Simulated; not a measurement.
AlBN$_{2}$:
Space group P3m1 (No. 156); a = 2.850 Å, b = 2.850 Å, c = 4.665 Å, α = 90.00°, β = 90.00°, γ = 120.00°

| atom | site | symmetry | x | y | z |
|---|---|---|---|---|---|
| B | 1b | 3m. | 0.3333 | 0.6667 | 0.0191 |
| N | 1b | 3m. | 0.3333 | 0.6667 | 0.3442 |
| Al | 1c | 3m. | 0.6667 | 0.3333 | 0.5007 |
| N | 1c | 3m. | 0.6667 | 0.3333 | 0.9060 |

Relaxed with PBEsol. 

Task: HSE06 on this cell (PAW) gives a gap of 5.46 eV. What does PBEsol give?

Result: 4.04 eV.

Cost on shared cores: the PBEsol run (SCF on a 11×11×6 mesh, then bands and DOS) around 17 core-seconds (rough), the HSE06 run (SCF on 8×8×5, then a few points) around 90 core-seconds (rough); the tasks are unlike.

The start of the workflow was typed in or built on a structure type; neither database checked (COD, Materials Project) lists it. Its standing as an ambient phase is unchecked. The cell was relaxed with PBEsol under the symmetry of its start; its stability against distortions is not shown here.

Potentials: the earlier of the program's two PAW sets. The files were generated under PBE; for other functionals the program regenerates the frozen cores, and for LDA and PBEsol the local potential too.

The program is a plane-wave DFT code.
